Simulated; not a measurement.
**Property card for NiO**

NiO:
```xyz
4
Lattice="1.4858 0.8578 4.8206 -1.4858 0.8578 4.8206 0.0000 -1.7157 4.8206" Properties=species:S:1:pos:R:3 pbc="T T T"
Ni     0.0000     0.0000     0.0000
O      0.0000     0.0000    10.8464
Ni     0.0000     0.0000     7.2310
O      0.0000     0.0000     3.6155
```
The run is spin-polarised; directions of the spins, atom by atom: ↑ 0 ↓ 0.

Space group R-3m (No. 166), nearly rock salt; conventional cell a = b = 2.972 Å, c = 7.231 Å, α = β = 90.00°, γ = 120.00°.

Method: PBE (plane waves, PAW). The cell and atoms are relaxed at this level. Other levels are named where they apply.

### Cell and energy

- Volume per atom: 9.22 Å³
- Density: 6.73 g/cm³
- Formation energy from the elements (no fitted shifts): -0.61 eV/atom

### Electronic structure

- Band gap: 0.94 eV (indirect)
- Valence-band maximum: off the standard path, at k = (0.138, 0.326, 0.326) in fractions of the reciprocal vectors
- Conduction-band minimum: off the standard path, at k = (0.260, 0.260, 0.484) in fractions of the reciprocal vectors
- Smallest direct gap on the standard path: 1.12 eV
- Electron effective mass: 0.90, 0.97, 0.97 mₑ (principal values)
- Hole effective mass: 0.61, 1.0, 8.0 mₑ (principal values)

### Magnetism

- Magnetic order = antiferromagnetic
- Net moment = 0.00 μB per atom

### Mechanics

- Bulk modulus (Birch–Murnaghan fit): 193 GPa
- Pressure derivative B′: 4.5

The cell lies within 0.08 Å of space group Fm-3m (rock salt), so the lower symmetry may be a remainder of the relaxation or due to the spin order. The PBE relaxation kept the symmetry of its start, as lowered by the spin order. Magnetic state: antiferromagnetic, chosen from 5 collinear starts compared on coarse meshes (ties went to the first, and starts can fall back to one state), not a proven ground state. Textbook magnetic order: antiferromagnetic. No Hubbard U is applied. Point labels and valley counts follow the cell and symmetry of the run, lower than the named group. The references are the lowest solids computed at this level, not always the standard phases (solids in place of the gases).

Potentials: the earlier of the program's two PAW sets.
